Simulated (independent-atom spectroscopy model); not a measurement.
**Neutron scattering length density of TbNi₂B₂C**

Material: TbNi₂B₂C, density 7.828 g/cm³ (from a cell in the Crystallography Open Database). Calculated from tabulated bound coherent scattering lengths (real part) and cross sections, with absorption scaled as 1/v; nuclear scattering only.

Wavelength 10 Å.

| Item | Value |
| --- | --- |
| Scattering length density | 6.87 × 10⁻⁶ Å⁻² |
| Absorption coefficient | 133 cm⁻¹ |
| Incoherent coefficient | 0.210 cm⁻¹ |
| N × coherent cross section (no crystal structure) | 0.701 cm⁻¹ |
| 1/e length, absorption and incoherent | 0.0753 mm |
| X-ray scattering length density at Cu Kα (rₑNΣf₁, Henke) | 52.2 × 10⁻⁶ Å⁻² |
